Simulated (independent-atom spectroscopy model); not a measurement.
Model calculation of the refractive index n = 1 − δ + i β from Henke atomic scattering factors, independent atoms; the tables cover 30 eV to 30 keV.

The intended calculation: YbInRh, density 10.655 g/cm³, photon energy 929.7 eV.

Q: This was typed. What does the program do?

```yaml
formula: YbInRh
density: 10.655   # g/cm3
photon_energy: 12   # eV
```

A: It refuses the input: photon energy outside the tables. The typed 12 eV is below 30 eV. The sound input gives δ = 1.507e-03 and β = 7.121e-04.
